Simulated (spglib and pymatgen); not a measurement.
Li: one structure

A powder of Li is hexagonal.

Simulated powder pattern, Fe Kα, λ = 1.93735 Å (kinematic, ideal powder, no thermal factors, no anomalous dispersion; the 18 strongest lines at most, above 1 %, up to 2θ = 90°):

```json
[
 {"2θ (°)": "43.26", "I/Imax (%)": "7.9"},
 {"2θ (°)": "44.58", "I/Imax (%)": "39"},
 {"2θ (°)": "44.74", "I/Imax (%)": "43"},
 {"2θ (°)": "48.98", "I/Imax (%)": "100"},
 {"2θ (°)": "55.50", "I/Imax (%)": "23"},
 {"2θ (°)": "63.86", "I/Imax (%)": "5.2"},
 {"2θ (°)": "73.82", "I/Imax (%)": "10"},
 {"2θ (°)": "79.35", "I/Imax (%)": "23"},
 {"2θ (°)": "85.36", "I/Imax (%)": "22"}
]
```

Question: Assign Miller indices and find the cell.

Answer: Centring P, a = b = 3.0344 Å, c = 10.2162 Å, α = β = 90.00°, γ = 120.00°. Lines: 43.26° (1 0 -1 0), 44.58° (0004), 44.74° (1 0 -1 1), 48.98° (1 0 -1 2), 55.50° (1 0 -1 3), 63.86° (1 0 -1 4), 73.82° (1 0 -1 5), 79.35° (1 1 -2 0), 85.36° (1 0 -1 6). The structure behind the pattern has space group P6₃/mmc (No. 194); the lines alone need not fix it.

Coordinates from mp-976411 of the Materials Project (computed, not measured). Analysis: spglib and pymatgen, 0.01 Å.
